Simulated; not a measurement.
Al$_{2}$ZnSe$_{4}$:
```
CELL_PARAMETERS angstrom
     -2.75819     2.75819     5.41354
      2.75819    -2.75819     5.41354
      2.75819     2.75819    -5.41354
ATOMIC_POSITIONS crystal
  Al 0.25000 0.75000 0.50000
  Al 0.50000 0.50000 0.00000
  Zn 0.00000 0.00000 0.00000
  Se 0.39988 0.89224 0.02497
  Se 0.10776 0.13273 0.50764
  Se 0.86727 0.37491 0.97503
  Se 0.62509 0.60012 0.49236
```

Tensor components refer to the Cartesian frame of this cell.

Give the high-frequency dielectric tensor and the Born effective charge tensors of the independent atoms from DFPT, DFT-PBEsol with PAW potentials.


ε∞:
```
6.59  0.00  0.00
0.00  6.59  0.00
0.00  0.00  6.62
```
Z* of atom 1 (Al), rows: field, columns: displacement, in e:
```
 2.26  -0.03   0.00
 0.03   2.26   0.00
 0.00   0.00   2.89
```
Z* of atom 2 (Al), rows: field, columns: displacement, in e:
```
 2.56   0.47   0.00
-0.47   2.56   0.00
 0.00   0.00   2.34
```
Z* of atom 3 (Zn), rows: field, columns: displacement, in e:
```
 2.11  -0.27   0.00
 0.27   2.11   0.00
 0.00   0.00   1.81
```
Z* of atom 4 (Se), rows: field, columns: displacement, in e:
```
-1.65   0.36   0.31
 0.45  -1.81   0.48
 0.38   0.46  -1.76
```

Static charges for comparison (Bader): Al1 +2.11, Al2 +2.11, Zn3 +0.71, Se4 -1.23 e. Born charges measure polarisation by displacement and can exceed these by far.

Space group I-4. The workflow started from a Materials Project entry (that database holds measured and hypothetical structures alike); the Crystallography Open Database files this formula in space group No. 82, but the cells were not matched. Whether it is the stable phase at ambient conditions was not checked. The PBEsol relaxation kept the symmetry of its start; whether a distortion lowers the energy is not shown. Spin–orbit coupling is left out wherever it is not named.

Potentials: the later of the program's two PAW sets.
